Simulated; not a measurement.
Input file for the unnamed code:

Unnamed-code input:
```yaml
crystal:
  lattice:
    - [0.0, 2.27928, 2.27928]
    - [2.27928, 0.0, 2.27928]
    - [2.27928, 2.27928, 0.0]
  atoms:
    - { symbol: S, position: [0.0, 0.0, 0.0] }
    - { symbol: Be, position: [0.5, 0.5, 0.5] }
kpoints:
  mp_grid: { grid: [9, 9, 9] }
hamiltonian:
  xc: r2scan
  pseudopotentials: { kind: paw }
scf:
  occupations: { method: gaussian, width: 0.05 }
relax:
  f_tol: 0.02
  max_steps: 150
  cell: {}
output: { eigenvalues: true }
```

Output (shortened):

```
Relaxation: its limit of steps is 150 (relax.max_steps)
Pseudopotentials: kind: paw
Pseudopotential: S, paw, valence charge 6
Pseudopotential: Be, paw, valence charge 2
Functional definition: r2SCAN
Crystal: 2 atoms, lattice volume = 23.682 Å³
Basis set: ecut = 500 eV, 609 PW (Γ), exchange–correlation on 96×96×96 points (64 copies of the dense FFT grid, shifted against one another)
Bands: 8, of which v1, the nominal top of the filled ones, is band 4 counted from 1 (3 counted from 0)
Symmetry: 48 space group operations
Space group: Fm-3m (ITA 225), of the structure as read, at distance tolerance 2.9e-5 Å
k-points: 35 of 729
PAW frozen core: S, regenerated for the run's functional
PAW frozen core: Be, regenerated for the run's functional
Initial wavefunctions: pseudopotential atomic-orbital guess
Eigensolver: davidson
Functional: x = r2scan, c = r2scan; τ floored in thin density (d = 2e-4 eV/Å³)
all-band conjugate gradients solve this SCF's bands
SCF 1 converged in 6 iterations: F = -1000.337340 eV  dr2 = 7.12e-8
relax step   1: F+E_penalty+E_count = -1000.33734049 eV  Δ(F+E_penalty+E_count) = +0.000e0 eV  max|allowed force component| = 0.0 eV/Å  Δτ_max = 0.0000 Å  P = +6.018 GPa  Ω = 23.682 Å³  (6 SCF iters, dr2 threshold 1.00e-7 eV, accepted)
density extrapolation: transplant  |δρ|_rms = 2.808e-2 e/Å³  SAD shift = 1.337e-2 e/Å³
Crystal: 2 atoms, lattice volume = 24.547 Å³
Initial density: handed on by an earlier stage of this run
Initial wavefunctions: those handed on with the density
SCF 2 converged in 5 iterations: F = -1000.357333 eV  dr2 = 3.27e-8
relax step   2: F+E_penalty+E_count = -1000.35733279 eV  Δ(F+E_penalty+E_count) = -1.999e-2 eV  max|allowed force component| = 0.0 eV/Å  Δτ_max = 0.0000 Å  P = +1.547 GPa  Ω = 24.547 Å³  energy of the carried Pulay correction = -8.334e-5 eV  (5 SCF iters, dr2 …
density extrapolation: transplant  |δρ|_rms = 2.740e-2 e/Å³  SAD shift = 4.648e-3 e/Å³
Crystal: 2 atoms, lattice volume = 24.861 Å³
SCF 3 converged in 4 iterations: F = -1000.358901 eV  dr2 = 1.85e-7
relax step   3: F+E_penalty+E_count = -1000.35890121 eV  Δ(F+E_penalty+E_count) = -1.568e-3 eV  max|allowed force component| = 0.0 eV/Å  Δτ_max = 0.0000 Å  P = +0.099 GPa  Ω = 24.861 Å³  energy of the carried Pulay correction = -1.124e-4 eV  (4 SCF iters, dr2 …
density extrapolation: transplant  |δρ|_rms = 2.719e-2 e/Å³  SAD shift = 3.182e-4 e/Å³
Crystal: 2 atoms, lattice volume = 24.883 Å³
SCF 4 converged in 3 iterations: F = -1000.358906 eV  dr2 = 2.24e-8
relax step   4: F+E_penalty+E_count = -1000.35890597 eV  Δ(F+E_penalty+E_count) = -4.762e-6 eV  max|allowed force component| = 0.0 eV/Å  Δτ_max = 0.0000 Å  P =  0.000 GPa  Ω = 24.883 Å³  energy of the carried Pulay correction = -1.144e-4 eV  (3 SCF iters, dr2 …
Crystal: 2 atoms, lattice volume = 24.883 Å³
Initial wavefunctions: pseudopotential atomic-orbital guess (no wavefunctions were taken with the density)
SCF 5 converged in 4 iterations: F = -1000.359032 eV  dr2 = 1.93e-11
relax step   5: F+E_penalty+E_count = -1000.35903217 eV  Δ(F+E_penalty+E_count) = -1.262e-4 eV  max|allowed force component| = 0.0 eV/Å  Δτ_max = 0.0000 Å  P = +0.004 GPa  Ω = 24.883 Å³  stress off target by 3.71e-3 GPa  SCF on the basis re-selected at this …
SCF converged after 4 iterations
Stability not checked: this state was not tested for a lower state beside it, because too few of the mixer's solves of this state at the end of the SCF gave a …
Free energy (F): -1000.359032 eV
Harris-Foulkes:  -1000.359032 eV  (|F-HF|=9.13e-11)
Internal energy: -1000.359032 eV  (E = F + TS)
E sigma→0 (E₀):  -1000.359032 eV
Fermi energy:    8.489403 eV
--- Per-component energies (eV) ---
  E_band       = 14.321168
  E_kinetic    = 127.378288
  E_local      = -78.536917  (includes V_loc(G=0)·N_el)
  E_nonlocal   = 31.693753
  E_hartree    = 26.013320
  E_xc         = -111.082269
  E_vxc        = -117.485626  (∫ρ·V_xc dr)
  E_paw        = -670.151379  (= ΣΔE_a)
  E_vpaw       = -6.110059  (= ΣTr[D̂ρ^β])
  E_aug_tail   = 0.000001  (compensation charges beyond the density's cutoff)
  E_vtau       = 5.355076  (kinetic-family band-sum trace: ∫τ·v_τ [+ j·A + Jᵃ·Aᵃ] dr)
  E_ewald      = -325.552035
  E_core_change = -0.121794  (= ΣΔE_core)
  E_smearing   =  0.000000  (= −TS)
  E_closure    =  0.000000  (closes the sum)
  Σ components = -1000.359032   (vs F -1000.359032, Δ=0.00e0)
--- Forces (eV/Å), atoms counted from 1 ---
  atom   1  S      0.00000000     0.00000000     0.00000000
  atom   2  Be     0.00000000     0.00000000     0.00000000
  max |Σ_I F_I| component: 0.0 eV/Å
--- Stress (GPa, compression-positive) ---
        0.003713       0.000000       0.000000
        0.000000       0.003713       0.000000
        0.000000       0.000000       0.003713
  P = ⅓ Tr σ = 0.0037 GPa (0.037 kbar)
  The stress holds the Pulay correction. Without it, at fixed plane waves, as pw.x and ABINIT print it: P = -0.0135 GPa
  The stress includes an estimate of the error left by incomplete SCF convergence (largest component 0.0000 GPa).
--- Band table (eV; the first three rows and the last of 35) ---
  k-point 0: bands = ["-7.9632", "7.5187", "7.5187", "7.5187", "14.0043", "17.0743", "17.0743", "17.0743"]
  k-point 1: bands = ["-7.7724", "6.3944", "7.4613", "7.4613", "14.4097", "16.4849", "16.4849", "16.8218"]
  k-point 2: bands = ["-7.2255", "4.1792", "7.3477", "7.3477", "13.8948", "14.5690", "14.5690", "18.0269"]
  k-point 34: bands = ["-4.5955", "1.9178", "2.6125", "4.0785", "12.7222", "14.2494", "16.9204", "18.8329"]
  band table: 8 of 8 bands, residual norms ≤ 1.0e-3 eV
--- Relaxed structure (4 steps of the walk, 4 accepted, 1 SCFs on fresh bases) ---
  F+E_penalty+E_count = -1000.35903217 eV   max|allowed force component| = 0.0 eV/Å   (the final SCF, on the basis selected at the relaxed cell)
to start a new deck from the relaxed geometry:
  cell:  # Å, volume = 24.8826 Å³
    - [0.0, 2.317154880493466, 2.317154880493466]
    - [2.317154880493466, 0.0, 2.317154880493466]
    - [2.317154880493466, 2.317154880493466, 0.0]
  atoms:
    - { symbol: S, position: [3.1070889754821774e-49, 0.0, 0.0] }
    - { symbol: Be, position: [0.5, 0.5, 0.5] }
```

Cost: very roughly 10 core-seconds on shared cores.

The start of the workflow was typed in or built on a structure type; neither database checked (COD, Materials Project) lists it. COD files the formula under space group No. 216, so this cell is another polymorph or a model. Whether it is the stable phase at ambient conditions was not checked. Symmetry was held in the r²SCAN relaxation; whether a distortion lowers the energy is not shown.

Potentials: the later of the program's two PAW sets.

The unnamed code is a plane-wave DFT program.
